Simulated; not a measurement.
An input:

Input:
```yaml
crystal:
  lattice:
    - [3.3224955094, 0.0, 0.0]
    - [-1.6612477547, 2.8773655151, 0.0]
    - [0.0, 0.0, 5.6592829041]
  atoms:
    - { symbol: Sc, position: [0.6666666667, 0.3333333333, 0.7174243008] }
    - { symbol: Sc, position: [0.3333333333, 0.6666666667, 0.2825756992] }
    - { symbol: C, position: [0.0, 0.0, 0.5] }
kpoints:
  mp_grid: { grid: [14, 14, 7] }
hamiltonian:
  xc: r2scan
  pseudopotentials: { kind: paw }
scf:
  occupations: { method: gaussian, width: 0.05 }
relax:
  f_tol: 0.01
  max_steps: 60
  cell: { stress_tol: 0.015 }
output: { eigenvalues: true }
```

How many symmetry operations and irreducible k-points will the run report?

12 operations, 144 of 1372 k-points.

With a cutoff of 500 eV, how many plane waves at Γ?

1353.

It took about 100 core-seconds (a rough figure) on shared server cores.

Space group P-3m1. The first step of the workflow began from a Materials Project structure, measured or hypothetical; the Crystallography Open Database copy checked does not list it. Whether it is the stable phase at ambient conditions was not checked. The r²SCAN relaxation kept the symmetry of its start; its stability against distortions is not shown here. No spin polarisation was allowed.

Potentials: the later of the program's two PAW sets.

The program is a plane-wave DFT code.
